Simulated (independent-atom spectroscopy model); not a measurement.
**Electron backscattering and penetration of CrAg₂O₄**

Material: CrAg₂O₄, density 5.372 g/cm³ (from a DFT-relaxed cell). Monte Carlo simulation with 6000 electron tracks, free-atom Dirac elastic cross sections and the Joy-Luo stopping power; no straggling, secondaries or channelling.

Input settings:

```yaml
task: "sem"
elements: ["Cr", "Ag", "O"]
counts: [1, 2, 4]
density: 5.372   # g/cm^3
beam_energy: [7, 20, 50]   # keV
tilt: 60   # deg
```

Beam tilt 60° from the normal.

| beam (keV) | backscatter coefficient | mean exit energy / beam energy | depth holding 99 % of tracks (nm) | median deposition depth (nm) | radius holding 90 % of exits (nm) |
| --- | --- | --- | --- | --- | --- |
| 7 | 0.49 | 0.77 | 280 | 70 | 170 |
| 20 | 0.50 | 0.79 | 1600 | 400 | 950 |
| 50 | 0.53 | 0.79 | 6900 | 1900 | 4300 |

Run: 1.9 s of CPU time on 1 thread of Intel(R) Xeon(R) Processor @ 2.60GHz (shared host), peak memory 0.87 GiB.
